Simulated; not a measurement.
Te₂Pd:
```xyz
3
Lattice="1.9540 1.1282 5.6709 -1.9540 1.1282 5.6709 0.0000 -2.2563 5.6709" Properties=species:S:1:pos:R:3 pbc="T T T"
Pd     0.0000     0.0000     0.0000
Te     0.0000     0.0000     4.2014
Te     0.0000     0.0000    12.8114
```

Relaxed with PBE+D3(BJ). Special points in fractions of this cell's reciprocal vectors: Γ (0.000, 0.000, 0.000); T (0.500, 0.500, 0.500); H2 (0.807, 0.193, 0.500); H0 (0.500, -0.193, 0.193); L (0.500, 0.000, 0.000); S0 (0.347, -0.347, 0.000); S2 (0.653, 0.000, 0.347); F (0.500, 0.000, 0.500).

**Question.** List the band energies nearest the Fermi level at these points for plane-wave PAW PBE+D3(BJ).

**Answer.** In eV from the Fermi level; about four levels below and three above (degenerate sets whole), none deeper than 8.9 eV; points with the same levels are listed once.

| k | below | above |
|---|---|---|
| Γ | -4.78 -4.78 -3.39 -3.39 -2.45 | 0.43 0.43 1.42 1.42 |
| T | -2.23 -1.22 -0.27 -0.27 | 2.02 2.02 4.88 |
| H2 | -3.05 -2.75 -1.88 -1.51 | 0.21 0.99 5.34 |
| L | -2.99 -2.35 -2.34 -1.46 | 0.31 0.61 4.22 |
| S0 | -3.08 -2.81 -2.10 -1.34 | 0.04 1.00 4.95 |
| F | -3.05 -2.71 -2.30 -1.02 | 2.14 2.18 2.78 |

Space group R-3m. The cell is a constructed one: a structure type filled with these elements; neither database checked (COD, Materials Project) lists it. COD files the formula under space group No. 164, so this cell is another polymorph or a model. Whether it is the stable phase at ambient conditions was not checked. The cell was relaxed with PBE+D3(BJ) under the symmetry of its start; whether a distortion lowers the energy is not shown. The run is not spin-polarised. Spin–orbit coupling is left out wherever it is not named.

Potentials: the earlier of the program's two PAW sets.
